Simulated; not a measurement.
A run. Input:

Input:
```yaml
crystal:
  lattice:
    - [4.5570099349, 0.0, 0.0]
    - [0.0, 4.5570099349, 0.0]
    - [0.0, 0.0, 3.0137171029]
  atoms:
    - { symbol: Mg, position: [0.5, 0.5, 0.5] }
    - { symbol: Mg, position: [0.0, 0.0, 0.0] }
    - { symbol: F, position: [0.6970014231, 0.6970014231, 0.0] }
    - { symbol: F, position: [0.3029985769, 0.3029985769, 0.0] }
    - { symbol: F, position: [0.8029985769, 0.1970014231, 0.5] }
    - { symbol: F, position: [0.1970014231, 0.8029985769, 0.5] }
kpoints:
  mp_grid: { grid: [6, 6, 9] }
  band_path:
    path:
      - [[0.0, 0.0, 0.0], [0.0, 0.5, 0.0], [0.5, 0.5, 0.0], [0.0, 0.0, 0.0], [0.0, 0.0, 0.5], [0.0, 0.5, 0.5], [0.5, 0.5, 0.5], [0.0, 0.0, 0.5]]  # Γ-X-M-Γ-Z-R-A-Z
      - [[0.0, 0.5, 0.0], [0.0, 0.5, 0.5]]  # X-R
      - [[0.5, 0.5, 0.0], [0.5, 0.5, 0.5]]  # M-A
      - [VBM, CBM]
    npoints: 12
basis: { xc_grid: 2 }
hamiltonian:
  xc: lda
  pseudopotentials: { paw: { folder: ./paw }, kind: paw }
scf:
  n_extra_bands: 12
  convergence: { dr2_threshold: 0.0000000001 }
  occupations: { method: fixed }
checkpoint: { write: static.run }
output:
  forces: true
  stress: true
  eigenvalues: true
  cutoff_correction: 700 eV
  dos:
    e_range: [-15.0, 12.0]
    de: 0.05
    nscf_kmesh: { grid: [9, 9, 14] }
    projected: { site_lists: { cell: [F, Mg] } }
```

Output (shortened):

```
Pseudopotential: Mg, paw, valence charge 10
Pseudopotential: F, paw, valence charge 7
Functional definition: SPW92
Crystal: 6 atoms, lattice volume = 62.584 Å³
Basis set: ecut = 420 eV, 1203 PW (Γ), exchange–correlation on 64×64×48 points (8 copies of the dense FFT grid, shifted against one another)
Bands: 36, of which v1, the nominal top of the filled ones, is band 24 counted from 1 (23 counted from 0)
Symmetry: 16 space group operations
Space group: P42/mnm (ITA 136), of the structure as read, at distance tolerance 4.0e-5 Å
k-points: 50 of 324
SCF iter   1: F=—  HF=-6990.980696 eV  |F-HF|=—  |Δ(HF+E_count)|=         —  Δρ=1.17e-1  dr2=5.95e0  ethr=3.10e-3  ⟨swp⟩=4.7  Hψ=7014  notcnv=0  defer=490
preconditioner: auto → Resta (q_TF=auto, 2.610 Å⁻¹)
SCF iter   2: F=—  HF=-6989.059679 eV  |F-HF|=—  |Δ(HF+E_count)|=    1.92e0  Δρ=4.78e-2  dr2=1.23e0  ethr=3.10e-3  ⟨swp⟩=2.6  Hψ=3630  notcnv=0  defer=405
SCF iter   3: F=—  HF=-6988.752290 eV  |F-HF|=—  |Δ(HF+E_count)|=   3.07e-1  Δρ=1.89e-2  dr2=2.33e-1  ethr=2.57e-3  ⟨swp⟩=2.4  Hψ=2693  notcnv=0  defer=405
SCF iter   4: F=—  HF=-6988.675585 eV  |F-HF|=—  |Δ(HF+E_count)|=   7.67e-2  Δρ=3.65e-3  dr2=8.81e-3  ethr=4.86e-4  ⟨swp⟩=2.5  Hψ=2660  notcnv=0  defer=484
SCF iter   5: F=—  HF=-6988.673587 eV  |F-HF|=—  |Δ(HF+E_count)|=   2.00e-3  Δρ=9.76e-4  dr2=3.87e-4  ethr=1.84e-5  ⟨swp⟩=2.1  Hψ=2962  notcnv=0  defer=496
SCF iter   6: F=—  HF=-6988.673695 eV  |F-HF|=—  |Δ(HF+E_count)|=   1.08e-4  Δρ=1.23e-4  dr2=6.11e-6  ethr=8.06e-7  ⟨swp⟩=3.0  Hψ=2709  notcnv=0  defer=497
SCF iter   7: F=—  HF=-6988.673694 eV  |F-HF|=—  |Δ(HF+E_count)|=   1.08e-6  Δρ=3.54e-5  dr2=2.61e-7  ethr=1.27e-8  ⟨swp⟩=2.2  Hψ=2606  notcnv=0  defer=418
SCF iter   8: F=—  HF=-6988.673693 eV  |F-HF|=—  |Δ(HF+E_count)|=   5.15e-7  Δρ=7.06e-6  dr2=1.27e-8  ethr=5.45e-10  ⟨swp⟩=2.0  Hψ=2165  notcnv=0  defer=317
SCF iter   9: F=-6988.673693 eV  HF=-6988.673693 eV  |F-HF|=2.64e-11  |Δ(HF+E_count)|=   4.39e-9  Δρ=3.13e-7  dr2=5.25e-11  ethr=1.00e-12  ⟨swp⟩=10.8  Hψ=12565  notcnv=0
SCF 1 converged in 9 iterations: F = -6988.673693 eV  dr2 = 5.25e-11
NSCF: frozen V_eff on 40 k-points
NSCF: frozen V_eff on 40 k-points
NSCF: frozen V_eff on 22 k-points
NSCF: frozen V_eff on 5 k-points
NSCF: frozen V_eff on 5 k-points
NSCF: frozen V_eff on 5 k-points
NSCF: frozen V_eff on 5 k-points
NSCF: frozen V_eff on 5 k-points
NSCF: frozen V_eff on 124 k-points
NSCF: frozen V_eff on 120 k-points
SCF converged after 9 iterations
Free energy (F): -6988.673693 eV
Harris-Foulkes:  -6988.673693 eV  (|F-HF|=2.64e-11)
Internal energy: -6988.673693 eV  (E = F + TS)
E sigma→0 (E₀):  -6988.673693 eV
Estimated correction to a cutoff of 700 eV: -0.019817 eV
Fermi energy:    2.405215 eV
--- Per-component energies (eV) ---
  E_band       = -811.755781
  E_kinetic    = 936.302803
  E_local      = -5431.200894  (includes V_loc(G=0)·N_el)
  E_nonlocal   = 748.522297
  E_hartree    = 1890.865610
  E_xc         = -357.516845
  E_vxc        = -463.375342  (∫ρ·V_xc dr)
  E_paw        = -1328.025918  (= ΣΔE_a)
  E_vpaw       = -383.737717  (= ΣTr[D̂ρ^β])
  E_aug_tail   = 0.001925  (compensation charges beyond the density's cutoff)
  E_ewald      = -3448.376638
  E_core_change = 0.753966  (= ΣΔE_core)
  E_smearing   =  0.000000  (= −TS)
  E_closure    = 0.000000  (closes the sum)
  Σ components = -6988.673693   (vs F -6988.673693, Δ=0.00e0)
  [band-id]    e_kinetic+e_local+e_nonlocal+2·e_hartree+e_vxc+e_vpaw+e_augmentation_tail = -811.755708   (vs E_band -811.755781, Δ=7.32e-5)
--- Forces (eV/Å), atoms counted from 1 ---
  atom   1  Mg     0.00000000     0.00000000     0.00000000
  atom   2  Mg     0.00000000     0.00000000     0.00000000
  atom   3  F     -0.00013420    -0.00013420     0.00000000
  atom   4  F      0.00013420     0.00013420     0.00000000
  atom   5  F      0.00013420    -0.00013420     0.00000000
  atom   6  F     -0.00013420     0.00013420     0.00000000
  max |Σ_I F_I| component: 0.00e0 eV/Å
--- Stress (GPa, compression-positive) ---
       -0.008139       0.000000       0.000000
        0.000000      -0.008139       0.000000
        0.000000       0.000000      -0.013307
  P = ⅓ Tr σ = -0.0099 GPa (-0.099 kbar)
--- Band table (eV; the first three rows and the last of 50) ---
  k-point 0: bands = ["-67.3715", "-67.3701", "-34.8354", "-34.8354", "-34.8068", "-34.8068", "-34.8037", "-34.7990", "-18.1504", "-17.1700", "-17.1700", "-17.1028", "-1.9225", "-0.3520", "0.1761", "0.1761", "0.3806", "0.4148", "1.1051", "1.1051", "1.6545", …
  k-point 1: bands = ["-67.3711", "-67.3698", "-34.8336", "-34.8336", "-34.8101", "-34.8067", "-34.8067", "-34.8057", "-18.0962", "-17.1623", "-17.1623", "-17.1076", "-1.8387", "-0.2610", "0.2162", "0.2162", "0.2496", "0.3695", "0.9875", "0.9875", "1.4001", …
  k-point 2: bands = ["-67.3700", "-67.3690", "-34.8287", "-34.8287", "-34.8263", "-34.8228", "-34.8066", "-34.8066", "-17.9462", "-17.1426", "-17.1426", "-17.1316", "-1.6055", "-0.0495", "0.0002", "0.2129", "0.2937", "0.2937", "0.7436", "0.7436", "0.8237", …
  k-point 49: bands = ["-67.3678", "-67.3678", "-34.8556", "-34.8556", "-34.8180", "-34.8180", "-34.8084", "-34.8084", "-17.3554", "-17.3554", "-17.1594", "-17.1594", "-1.5778", "-1.5778", "-0.8490", "-0.8490", "0.8598", "0.8598", "0.9413", "0.9413", …
```

Cost: roughly 25 core-seconds on shared cores.

Space group P4_2/mnm (rutile). Symmetry was held in the LDA relaxation.

Potentials: the earlier of the program's two PAW sets. The files were generated under PBE; for other functionals the program regenerates the frozen cores, and for LDA and PBEsol the local potential too.

The program is a plane-wave DFT code.
